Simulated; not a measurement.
## A decomposition energy, worked out: Al3In2N5

These are results of DFT PBE, scalar-relativistic, plane waves, PAW, not measurements. Settings: cutoff 420 eV, Γ-centred meshes spaced at most about 0.3 Å⁻¹ (2π included), Gaussian smearing. No spin polarisation.

Formation energies are uncorrected and refer to the elements' standard structures at the same level (N₂ as a molecule).

These are static total energies at zero pressure.

A trial structure of Al3In2N5 (reached from: Al and In ordered on rock salt sites; relaxed: space group I4/mmm (No. 139), a = 3.107 Å, c = 21.836 Å) has a formation energy of -0.327 eV/atom. At its composition the lowest mixture among the elements and 5 reference phases computed alike (others may be missing) consists of these:

```tsv
phase	source	ΔE_f (eV/atom)
In (solid)	element	-0.002
N2 (gas)	element	0.000
AlN (P6_3mc)	COD	-1.368
```

The lowest database cell of In (-0.002) lies slightly below the reference, hence the non-zero entry.

**Question.** Write the balanced decomposition and find its energy per atom, per formula unit and per mole of formula units.

**Answer.** Balancing Al, In and N gives Al3In2N5 → 2 In + N2 + 3 AlN. The left side holds 10 atoms, and the products take 2/10 (In), 2/10 (N2) and 6/10 (AlN) of them. The mixture therefore lies at 2/10 × (-0.002) + 2/10 × (0.000) + 6/10 × (-1.368) = -0.821 eV/atom. The reaction energy is -0.821 − (-0.327) = -0.494 eV/atom. Times 10 atoms that is -4.940 eV per Al3In2N5, and times 96.485 it is -477 kJ per mole of Al3In2N5. Decomposition is downhill, so the trial structure is unstable against this mixture. Entropy of the gas would favour the products further at finite temperature.
